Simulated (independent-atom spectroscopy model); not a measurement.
Model calculation of the refractive index n = 1 − δ + i β from Henke atomic scattering factors, independent atoms; the tables cover 30 eV to 30 keV.

The intended calculation: Zn₂SiH₂O₅, density 3.338 g/cm³, photon energy 2984.3 eV.

**Question.** This was typed. What does the program do?

```yaml
formula: Zn2SiH2O5
density: -3.338   # g/cm3
photon_energy: 2984.3   # eV
```

**Answer.** It refuses the input: density must be positive. The density has a minus sign. The sound input gives δ = 7.590e-05 and β = 7.138e-06.
